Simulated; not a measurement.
An input:

Input:
```yaml
crystal:
  lattice:
    - [3.9718661558, 0.0, 0.0]
    - [0.0, 3.9718661558, 0.0]
    - [0.0, 0.0, 4.1140523939]
  atoms:
    - { symbol: Ti, position: [0.5, 0.5, 0.4524172585] }
    - { symbol: Ba, position: [0.0, 0.0, 0.9343376259] }
    - { symbol: O, position: [0.5, 0.5, 0.8950770039] }
    - { symbol: O, position: [0.5, 0.0, 0.4120840558] }
    - { symbol: O, position: [0.0, 0.5, 0.4120840558] }
kpoints:
  mp_grid: { grid: [7, 7, 7] }
hamiltonian:
  xc: r2scan
  pseudopotentials: { kind: paw }
scf:
  occupations: { method: gaussian, width: 0.01 }
relax:
  f_tol: 0.01
  max_steps: 60
  cell: { stress_tol: 0.015 }
output: { eigenvalues: true }
```

How many symmetry operations and irreducible k-points will the run report?

8 operations, 40 of 343 k-points.

With a cutoff of 500 eV, how many plane waves at Γ?

1655.

It took very roughly 27 core-seconds on shared server cores.

Space group P4mm. The r²SCAN relaxation kept the symmetry of its start. The run is not spin-polarised. Spin–orbit coupling is left out wherever it is not named.

Potentials: the later of the program's two PAW sets.

The program is a plane-wave DFT code.
